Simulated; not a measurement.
Zr$_{6}$Al$_{2}$Fe:
```
CELL_PARAMETERS angstrom
      7.96474     0.00000     0.00000
     -3.98237     6.89766     0.00000
      0.00000     0.00000     3.32275
ATOMIC_POSITIONS crystal
  Zr 0.24969 0.00000 0.50000
  Zr 0.75031 0.75031 0.50000
  Zr 0.00000 0.24969 0.50000
  Al 0.33333 0.66667 0.50000
  Al 0.66667 0.33333 0.50000
  Fe 0.00000 0.00000 0.00000
  Zr 0.60164 0.00000 0.00000
  Zr 0.39836 0.39836 0.00000
  Zr 0.00000 0.60164 0.00000
```
The run is spin-polarised; directions of the spins, atom by atom: ↓ ↓ ↓ 0 0 ↑ 0 0 0.

Relaxed with r²SCAN.

Task: Give the Bader charges and basin volumes of the independent atoms, plane-wave PAW r²SCAN.

Result: 

| atom | Bader charge (e) | Bader volume (Å³) |
|---|---|---|
| Zr1 | +0.86 | 18.0 |
| Al4 | -1.48 | 25.1 |
| Fe6 | -2.04 | 21.5 |
| Zr7 | +0.81 | 18.9 |

Space group P-62m. The workflow started from an entry of the Crystallography Open Database (COD). Whether it is the stable phase at ambient conditions was not checked. The r²SCAN relaxation kept the symmetry of its start, as lowered by the spin order; its stability against distortions is not shown here. The final state is ferrimagnetic: the Fe moments are parallel from cell to cell, and smaller moments on Zr oppose them. It is not a proven ground state. Other orbital occupations within this spin state were not tried.

Potentials: the later of the program's two PAW sets.
